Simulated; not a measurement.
Input:

Input:
```yaml
crystal:
  lattice:
    - [0.0, 3.318333, 3.318333]
    - [3.318333, 0.0, 3.318333]
    - [3.318333, 3.318333, 0.0]
  atoms:
    - { symbol: Te, position: [0.75, 0.75, 0.75] }
    - { symbol: Cd, position: [0.0, 0.0, 0.0] }
kpoints:
  mp_grid: { grid: [6, 6, 6] }
basis: { xc_grid: 2 }
hamiltonian:
  xc: pbesol
  pseudopotentials: { kind: paw }
scf:
  occupations: { method: gaussian, width: 0.05 }
relax:
  f_tol: 0.02
  max_steps: 150
  cell: {}
output: { eigenvalues: true }
```

Output (shortened):

```
Pseudopotential: Te, paw, valence charge 16
Pseudopotential: Cd, paw, valence charge 20
Functional definition: PBEsol
Crystal: 2 atoms, lattice volume = 73.079 Å³
Basis set: ecut = 420 eV, 1411 PW (Γ), exchange–correlation on 64×64×64 points (8 copies of the dense FFT grid, shifted against one another)
Bands: 22, of which v1, the nominal top of the filled ones, is band 18 counted from 1 (17 counted from 0)
Symmetry: 24 space group operations
Space group: F-43m (ITA 216), of the structure as read, at distance tolerance 4.2e-5 Å
k-points: 16 of 216 (time reversal used)
SCF iter   1: F=—  HF=-15086.304031 eV  |F-HF|=—  |Δ(HF+E_count)|=         —  Δρ=3.71e-3  dr2=1.34e-2  ethr=1.77e-3  ⟨swp⟩=6.1  Hψ=1668  notcnv=0
preconditioner: auto → none
SCF iter   2: F=—  HF=-15086.299843 eV  |F-HF|=—  |Δ(HF+E_count)|=   4.19e-3  Δρ=8.27e-4  dr2=2.51e-4  ethr=3.71e-5  ⟨swp⟩=2.2  Hψ=712  notcnv=0
SCF iter   3: F=—  HF=-15086.300066 eV  |F-HF|=—  |Δ(HF+E_count)|=   2.23e-4  Δρ=4.00e-4  dr2=6.84e-5  ethr=6.98e-7  ⟨swp⟩=2.6  Hψ=475  notcnv=0
SCF iter   4: F=—  HF=-15086.300139 eV  |F-HF|=—  |Δ(HF+E_count)|=   7.34e-5  Δρ=9.98e-5  dr2=8.19e-6  ethr=1.90e-7  ⟨swp⟩=2.2  Hψ=516  notcnv=0
SCF iter   5: F=—  HF=-15086.300136 eV  |F-HF|=—  |Δ(HF+E_count)|=   2.92e-6  Δρ=2.47e-5  dr2=2.40e-7  ethr=2.27e-8  ⟨swp⟩=2.2  Hψ=510  notcnv=0
SCF iter   6: F=—  HF=-15086.300137 eV  |F-HF|=—  |Δ(HF+E_count)|=   3.95e-7  Δρ=1.53e-5  dr2=1.05e-7  ethr=2.78e-10  ⟨swp⟩=6.8  Hψ=1667  notcnv=0
SCF iter   7: F=-15086.300137 eV  HF=-15086.300137 eV  |F-HF|=1.17e-8  |Δ(HF+E_count)|=   8.45e-8  Δρ=4.63e-6  dr2=8.67e-9  ethr=2.78e-10  ⟨swp⟩=4.0  Hψ=1072  notcnv=0
SCF 1 converged in 7 iterations: F = -15086.300137 eV  dr2 = 8.67e-9
relax step   1: F+E_penalty+E_count = -15086.30013652 eV  Δ(F+E_penalty+E_count) = +0.000e0 eV  max|allowed force component| = 8.327e-17 eV/Å  Δτ_max = 0.0000 Å  P = -2.360 GPa  Ω = 73.079 Å³  (7 SCF iters, dr2 threshold 1.00e-7 eV, accepted)
Crystal: 2 atoms, lattice volume = 66.986 Å³
Basis set: ecut = 420 eV, 1363 PW (Γ), exchange–correlation on 64×64×64 points (8 copies of the dense FFT grid, shifted against one another)
iter 1 solved again at ethr=4.19e-6 eV; its pass at ethr=3.10e-3 eV (dr2=1.51e-3 eV) is discarded
SCF iter   1: F=—  HF=-15086.334969 eV  |F-HF|=—  |Δ(HF+E_count)|=         —  Δρ=1.76e-3  dr2=1.86e-3  ethr=4.19e-6  ⟨swp⟩=2.6  Hψ=2300  notcnv=0
preconditioner: auto → none
SCF iter   2: F=—  HF=-15086.334738 eV  |F-HF|=—  |Δ(HF+E_count)|=   2.31e-4  Δρ=6.35e-4  dr2=2.97e-4  ethr=4.19e-6  ⟨swp⟩=2.0  Hψ=598  notcnv=0
SCF iter   3: F=—  HF=-15086.334763 eV  |F-HF|=—  |Δ(HF+E_count)|=   2.47e-5  Δρ=2.68e-4  dr2=3.48e-5  ethr=8.24e-7  ⟨swp⟩=2.0  Hψ=496  notcnv=0
SCF iter   4: F=—  HF=-15086.334753 eV  |F-HF|=—  |Δ(HF+E_count)|=   1.01e-5  Δρ=5.66e-5  dr2=1.80e-6  ethr=9.66e-8  ⟨swp⟩=2.0  Hψ=606  notcnv=0
SCF iter   5: F=-15086.334753 eV  HF=-15086.334753 eV  |F-HF|=9.50e-8  |Δ(HF+E_count)|=   2.30e-9  Δρ=1.74e-5  dr2=1.75e-7  ethr=5.56e-10  ⟨swp⟩=7.3  Hψ=1622  notcnv=0
SCF 2 converged in 5 iterations: F = -15086.334753 eV  dr2 = 1.75e-7
relax step   2: F+E_penalty+E_count = -15086.33475286 eV  Δ(F+E_penalty+E_count) = -3.462e-2 eV  max|allowed force component| = 2.197e-17 eV/Å  Δτ_max = 0.0000 Å  P = +0.873 GPa  Ω = 66.986 Å³  energy of the carried Pulay correction = +1.022e-3 eV  (5 SCF …
Crystal: 2 atoms, lattice volume = 68.528 Å³
iter 1 solved again at ethr=3.36e-7 eV; its pass at ethr=3.10e-3 eV (dr2=1.21e-4 eV) is discarded
SCF iter   1: F=—  HF=-15086.338065 eV  |F-HF|=—  |Δ(HF+E_count)|=         —  Δρ=4.90e-4  dr2=1.47e-4  ethr=3.36e-7  ⟨swp⟩=2.2  Hψ=2187  notcnv=0
preconditioner: auto → none
SCF iter   2: F=—  HF=-15086.338047 eV  |F-HF|=—  |Δ(HF+E_count)|=   1.88e-5  Δρ=1.72e-4  dr2=2.35e-5  ethr=3.36e-7  ⟨swp⟩=2.2  Hψ=477  notcnv=0
SCF iter   3: F=—  HF=-15086.338049 eV  |F-HF|=—  |Δ(HF+E_count)|=   2.76e-6  Δρ=8.36e-5  dr2=3.86e-6  ethr=6.54e-8  ⟨swp⟩=2.0  Hψ=496  notcnv=0
SCF iter   4: F=-15086.338049 eV  HF=-15086.338049 eV  |F-HF|=8.13e-8  |Δ(HF+E_count)|=   6.57e-7  Δρ=1.77e-5  dr2=1.87e-7  ethr=5.56e-10  ⟨swp⟩=4.7  Hψ=1853  notcnv=0
SCF 3 converged in 4 iterations: F = -15086.338049 eV  dr2 = 1.87e-7
relax step   3: F+E_penalty+E_count = -15086.33804870 eV  Δ(F+E_penalty+E_count) = -3.296e-3 eV  max|allowed force component| = 1.503e-17 eV/Å  Δτ_max = 0.0000 Å  P = -0.111 GPa  Ω = 68.528 Å³  energy of the carried Pulay correction = +7.551e-4 eV  (4 SCF …
Crystal: 2 atoms, lattice volume = 68.350 Å³
iter 1 solved again at ethr=1.84e-8 eV; its pass at ethr=3.10e-3 eV (dr2=6.61e-6 eV) is discarded
SCF iter   1: F=—  HF=-15086.338144 eV  |F-HF|=—  |Δ(HF+E_count)|=         —  Δρ=6.27e-5  dr2=2.16e-6  ethr=1.84e-8  ⟨swp⟩=3.0  Hψ=2008  notcnv=0
preconditioner: auto → none
SCF iter   2: F=—  HF=-15086.338143 eV  |F-HF|=—  |Δ(HF+E_count)|=   9.58e-7  Δρ=1.86e-5  dr2=2.93e-7  ethr=5.99e-9  ⟨swp⟩=2.2  Hψ=505  notcnv=0
SCF iter   3: F=—  HF=-15086.338143 eV  |F-HF|=—  |Δ(HF+E_count)|=   4.28e-8  Δρ=1.11e-5  dr2=7.50e-8  ethr=8.15e-10  ⟨swp⟩=2.0  Hψ=494  notcnv=0
SCF iter   4: F=-15086.338143 eV  HF=-15086.338143 eV  |F-HF|=5.46e-11  |Δ(HF+E_count)|=   1.81e-8  Δρ=1.38e-6  dr2=8.28e-10  ethr=8.62e-11  ⟨swp⟩=5.6  Hψ=1385  notcnv=0
SCF 4 converged in 4 iterations: F = -15086.338143 eV  dr2 = 8.28e-10
relax step   4: F+E_penalty+E_count = -15086.33814340 eV  Δ(F+E_penalty+E_count) = -9.470e-5 eV  max|allowed force component| = 1.850e-17 eV/Å  Δτ_max = 0.0000 Å  P = -0.004 GPa  Ω = 68.350 Å³  energy of the carried Pulay correction = +7.857e-4 eV  (4 SCF …
Crystal: 2 atoms, lattice volume = 68.350 Å³
iter 1 solved again at ethr=1.04e-7 eV; its pass at ethr=3.10e-3 eV (dr2=3.75e-5 eV) is discarded
SCF iter   1: F=—  HF=-15086.337292 eV  |F-HF|=—  |Δ(HF+E_count)|=         —  Δρ=1.07e-4  dr2=1.30e-6  ethr=1.04e-7  ⟨swp⟩=3.8  Hψ=2598  notcnv=0
preconditioner: auto → none
SCF iter   2: F=—  HF=-15086.337288 eV  |F-HF|=—  |Δ(HF+E_count)|=   3.93e-6  Δρ=4.76e-5  dr2=3.61e-7  ethr=3.62e-9  ⟨swp⟩=2.0  Hψ=607  notcnv=0
SCF iter   3: F=—  HF=-15086.337289 eV  |F-HF|=—  |Δ(HF+E_count)|=   2.15e-7  Δρ=1.84e-5  dr2=1.13e-7  ethr=1.00e-9  ⟨swp⟩=2.0  Hψ=476  notcnv=0
SCF iter   4: F=—  HF=-15086.337289 eV  |F-HF|=—  |Δ(HF+E_count)|=   2.14e-8  Δρ=3.20e-6  dr2=3.07e-9  ethr=3.13e-10  ⟨swp⟩=2.2  Hψ=632  notcnv=0
SCF iter   5: F=—  HF=-15086.337289 eV  |F-HF|=—  |Δ(HF+E_count)|=   1.13e-9  Δρ=1.07e-6  dr2=2.20e-10  ethr=8.53e-12  ⟨swp⟩=2.0  Hψ=473  notcnv=0
SCF iter   6: F=-15086.337289 eV  HF=-15086.337289 eV  |F-HF|=5.46e-12  |Δ(HF+E_count)|=  2.49e-10  Δρ=1.43e-7  dr2=3.68e-12  ethr=1.00e-12  ⟨swp⟩=4.6  Hψ=1777  notcnv=0
SCF 5 converged in 6 iterations: F = -15086.337289 eV  dr2 = 3.68e-12
relax step   5: F+E_penalty+E_count = -15086.33728869 eV  Δ(F+E_penalty+E_count) = +8.547e-4 eV  max|allowed force component| = 2.371e-17 eV/Å  Δτ_max = 0.0000 Å  P = -0.003 GPa  Ω = 68.350 Å³  stress off target by 2.96e-3 GPa  SCF on the basis re-selected at …
basis re-selected at this cell: Δ(F+E_penalty+E_count) = +8.547e-4 eV, ΔP = +0.001 GPa vs the last step
the relaxation is at rest under the 24 symmetry operations that the run kept from its start: a minimum is not shown …
SCF converged after 6 iterations
Free energy (F): -15086.337289 eV
Harris-Foulkes:  -15086.337289 eV  (|F-HF|=5.46e-12)
Internal energy: -15086.337289 eV  (E = F + TS)
E sigma→0 (E₀):  -15086.337289 eV
Fermi energy:    7.587831 eV
--- Per-component energies (eV) ---
  E_band       = -795.271207
  E_kinetic    = 685.737425
  E_local      = -5432.204469  (includes V_loc(G=0)·N_el)
  E_nonlocal   = -271.187958
  E_hartree    = 2733.913739
  E_xc         = -298.579834
  E_vxc        = -324.910264  (∫ρ·V_xc dr)
  E_paw        = -8598.935753  (= ΣΔE_a)
  E_vpaw       = -920.533308  (= ΣTr[D̂ρ^β])
  E_aug_tail   = -0.000163  (compensation charges beyond the density's cutoff)
  E_ewald      = -3905.797050
  E_core_change = 0.716775  (= ΣΔE_core)
  E_smearing   =  0.000000  (= −TS)
  E_closure    =  0.000000  (closes the sum)
  Σ components = -15086.337289   (vs F -15086.337289, Δ=0.00e0)
  [band-id]    e_kinetic+e_local+e_nonlocal+2·e_hartree+e_vxc+e_vpaw+e_augmentation_tail = -795.271261   (vs E_band -795.271207, Δ=-5.34e-5)
--- Forces (eV/Å), atoms counted from 1 ---
  atom   1  Te     0.00000000     0.00000000     0.00000000
  atom   2  Cd     0.00000000     0.00000000     0.00000000
  max |Σ_I F_I| component: 3.59e-17 eV/Å
--- Stress (GPa, compression-positive) ---
       -0.002963       0.000000       0.000000
        0.000000      -0.002963       0.000000
        0.000000       0.000000      -0.002963
  P = ⅓ Tr σ = -0.0030 GPa (-0.030 kbar)
--- Band table (eV; the first three rows and the last of 16) ---
  k-point 0: bands = ["-94.7149", "-55.8077", "-55.8077", "-55.8077", "-28.7069", "-28.7069", "-28.7069", "-28.6986", "-28.6986", "-3.9265", "-0.9735", "-0.9735", "-0.9735", "-0.7117", "-0.7117", "7.2631", "7.2631", "7.2631", "7.9083", "11.8307", "11.8307", "11.8307"]
  k-point 1: bands = ["-94.7149", "-55.8077", "-55.8077", "-55.8077", "-28.7069", "-28.7068", "-28.7068", "-28.6986", "-28.6986", "-3.8259", "-0.9547", "-0.9547", "-0.8921", "-0.7130", "-0.7130", "5.4985", "7.0350", "7.0350", "9.0314", "11.9095", "12.1689", "12.1689"]
  k-point 2: bands = ["-94.7149", "-55.8078", "-55.8077", "-55.8077", "-28.7069", "-28.7066", "-28.7066", "-28.6985", "-28.6985", "-3.6238", "-0.9225", "-0.9225", "-0.7091", "-0.7091", "-0.6174", "3.6635", "6.6538", "6.6538", "9.1048", "12.4530", "12.4530", "13.3993"]
  k-point 15: bands = ["-94.7149", "-55.8078", "-55.8077", "-55.8077", "-28.7071", "-28.7065", "-28.7063", "-28.6987", "-28.6983", "-3.4025", "-0.8422", "-0.8403", "-0.7597", "-0.6993", "-0.1741", "3.0316", "5.0446", "5.1349", "10.9215", "10.9632", "13.8681", "14.1604"]
--- Relaxed structure (4 steps of the walk, 4 accepted, 1 SCFs on fresh bases) ---
  F+E_penalty+E_count = -15086.33728869 eV   max|allowed force component| = 2.371e-17 eV/Å   (the final SCF, on the basis selected at the relaxed cell)
  cell:  # Å, volume = 68.3503 Å³
    - [0.0, 3.2451657183626437, 3.2451657183626437]
    - [3.2451657183626437, 0.0, 3.2451657183626437]
    - [3.2451657183626437, 3.2451657183626437, 0.0]
  atoms:
    - { symbol: Te, position: [0.75, 0.75, 0.75] }
    - { symbol: Cd, position: [0.0, 0.0, 0.0] }
```

Cost: about 10 core-seconds (a rough figure) on shared cores.

The PBEsol relaxation kept the symmetry of its start. Scalar-relativistic: spin–orbit coupling is off unless named, which matters more the heavier the elements.

Potentials: the later of the program's two PAW sets.

The program is a plane-wave DFT code.
